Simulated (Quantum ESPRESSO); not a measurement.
```cif
data_AlGaP2
_chemical_formula_sum 'Al1 P2 Ga1'
_space_group_name_H-M_alt 'P-4m2'
_space_group_IT_number 115
_space_group_name_Hall 'P -4 -2'
_cell_length_a 3.86073
_cell_length_b 3.86073
_cell_length_c 5.44669
_cell_angle_alpha 90.000
_cell_angle_beta 90.000
_cell_angle_gamma 90.000
loop_
_atom_site_label
_atom_site_type_symbol
_atom_site_symmetry_multiplicity
_atom_site_Wyckoff_symbol
_atom_site_fract_x
_atom_site_fract_y
_atom_site_fract_z
_atom_site_occupancy
Al1 Al 1 c 0.50000 0.50000 0.50000 1
P1 P 2 g 0.00000 0.50000 0.24987 1
Ga1 Ga 1 a 0.00000 0.00000 0.00000 1
```

Cell and atoms were relaxed with PBEsol from Materials Project entry mp-1228888, within its symmetry.

Question: What does PBE (stringent potentials; Quantum ESPRESSO, PseudoDojo norm-conserving, 114 Ry, no spin-orbit coupling) give for the electronic structure near the Fermi level?

Answer: The PBE gap is indirect, 1.60 eV, from Γ to 9 % of the way from M to Γ; the smallest direct gap is 1.67 eV. Another conduction extremum on the path lies within 0.02 eV, too close to call. Spin-orbit splittings are left out.

The structure is a Materials Project entry; no match was found in the copy of COD used, and its stability was not checked.
